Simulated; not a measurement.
# Mg2S: a bulk modulus from differences

It was reached by relaxing an invented guess, and it needn't be the stable form of this composition.

Level of theory: DFT PBE, scalar-relativistic, plane waves, PAW. The final run on the 6-atom cell used 420 eV, a Γ-centred 12×12×4 mesh, 0.10 eV smearing and no spin polarisation.

```xyz
6
Lattice="3.6213 0.0000 0.0000 -1.8107 3.1362 0.0000 0.0000 0.0000 11.1049" Properties=species:S:1:pos:R:3 pbc="T T T"
Mg    0.0000    0.0000    0.0000
Mg    1.8107    1.0454    3.0615
Mg    0.0000    2.0908    8.0434
Mg    0.0000    0.0000    5.5524
S     1.8107    1.0454    9.5744
S     0.0000    2.0908    1.5304
```

The cell was set to several volumes, with shape and atoms relaxed at each where symmetry leaves them free. Pressure is positive in compression, and energies count from the lowest row. No row has a gap on its mesh.

| row | V (Å³/atom) | P (GPa) | ΔE (meV/atom) |
| --- | --- | --- | --- |
| 1 | 18.497 | 7.94 | 56.3 |
| 2 | 19.128 | ? | ? |
| 3 | 19.759 | 3.37 | 12.6 |
| 4 | 20.389 | 1.56 | 3.0 |
| 5 | 21.020 | 0.01 | 0.0 |
| 6 | 21.650 | -1.33 | 2.7 |
| 7 | 22.281 | -2.48 | 10.2 |
| 8 | 23.122 | -3.76 | 26.7 |

Question: Find B = −V·ΔP/ΔV from rows 4 and 6 and from rows 1 and 3, and from the two its slope B′ and its value B0 at zero pressure.

Answer: Rows 4 and 6 give −(20.389 + 21.650)/2 × (-1.33 − (1.56))/(21.650 − 20.389) = 48.2 GPa at a mean pressure of 0.11 GPa. Rows 1 and 3 give −(18.497 + 19.759)/2 × (3.37 − (7.94))/(19.759 − 18.497) = 69.3 GPa at a mean pressure of 5.66 GPa. So B′ = (69.3 − 48.2)/(5.66 − (0.11)) = 3.80 and B0 = 48.2 − 3.80 × (0.11) = 47.8 GPa. A third-order Birch–Murnaghan fit to all the energies gives B0 = 47.9 GPa and B′ = 4.0.

Question: Estimate the pressure and energy of row 2.

Answer: From row 5, V0 = 21.020 × (1 + (0.01)/47.8) = 21.024 Å³/atom. Murnaghan's form P = (B0/B′)·[(V0/V)^B′ − 1] gives (47.8/3.80) × [(21.024/19.128)^3.80 − 1] = 5.44 GPa; the computed pressure is 5.48 GPa, so the estimate is off by -0.04 GPa. The work of compression from row 3, with the mean of the two pressures, gives ΔE = 12.6 + (5.44 + 3.37)/2 × (19.759 − 19.128)/160.2 × 1000 = 30.0 meV/atom (1 eV/Å³ = 160.2 GPa); the computed value is 30.0 meV/atom.

The zero gap may come from the functional, which often closes small gaps, or the cell may be a true semimetal. All volumes keep the k mesh of the relaxed cell. A later test with randomly moved atoms came back to the same energy, though modes that don't fit the test's cell weren't probed.

Wall-clock times with 6 atoms in the input, where recorded: PBE cell relaxation (2 runs), 6 to 30 s each; PBE fixed-volume relaxation (7 runs), 24 to 31 s each. They ran on one thread of Intel Xeon 6975P-C (Granite Rapids). Launch command: `dft run input.yaml --threads 1 --pin off --max-ram 2560MiB --backend cpu --events-out ev --progress --plain --runs-dir out`. The times give a sense of scale, and aren't a controlled comparison. The hosts were shared with other jobs. The program was a development build.
